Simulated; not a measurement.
## GdAl₃: computed property card

GdAl₃:
```
CELL_PARAMETERS angstrom
      6.35625     0.00000     0.00000
     -3.17812     5.50467     0.00000
      0.00000     0.00000     4.54758
ATOMIC_POSITIONS crystal
  Gd 0.66667 0.33333 0.00000
  Gd 0.33333 0.66667 0.50000
  Al 0.85578 0.14422 0.50000
  Al 0.14422 0.85578 0.00000
  Al 0.71155 0.85578 0.00000
  Al 0.28845 0.14422 0.50000
  Al 0.85578 0.71155 0.50000
  Al 0.14422 0.28845 0.00000
```
The run is spin-polarised; directions of the spins, atom by atom: ↓ ↑ 0 0 0 0 0 0.

Space group P6_3/mmc (No. 194); conventional cell a = b = 6.3562 Å, c = 4.5476 Å, α = β = 90.00°, γ = 120.00°.

Method: plane-wave PAW r²SCAN. Geometry: relaxed at this level of theory. Other levels are named where they apply.

### Cell and energy

```json
{
  "volume_per_atom": "19.89 Å³",
  "density": "4.97 g/cm³",
  "Formation energy from the elements (no fitted shifts)": "-0.46 eV/atom"
}
```

### Electronic structure

```json
{
 "electronic_character": "metallic (no gap)",
 "Density of states at the Fermi level": "0.35 states/eV per atom (mean over ±0.08 eV)"
}
```

### Magnetism

```json
{
  "magnetic_order": "antiferromagnetic",
  "net_moment": "0.00 μB per atom"
}
```

The first step of the workflow began from a Materials Project structure, measured or hypothetical; the Crystallography Open Database copy checked does not list it. Its standing as an ambient phase is unchecked. The r²SCAN relaxation kept the symmetry of its start, as lowered by the spin order; whether a distortion lowers the energy is not shown. The final state is antiferromagnetic, chosen from 5 collinear starts compared on coarse meshes (ties went to the first, and starts can fall back to one state), not a proven ground state. Caveat: open 4f shells can settle in a state that is not the lowest. Other orbital occupations within this spin state were not tried. No Hubbard U is applied. Point labels and valley counts follow the cell and symmetry of the run, lower than the named group. Axis ratios of metals converge slowly with the k-mesh, so a and c are less sure than the volume. The references are the lowest solids computed at this level, not always the standard phases. Scalar-relativistic: spin–orbit coupling is off unless named, which matters more the heavier the elements.

Potentials: the later of the program's two PAW sets.
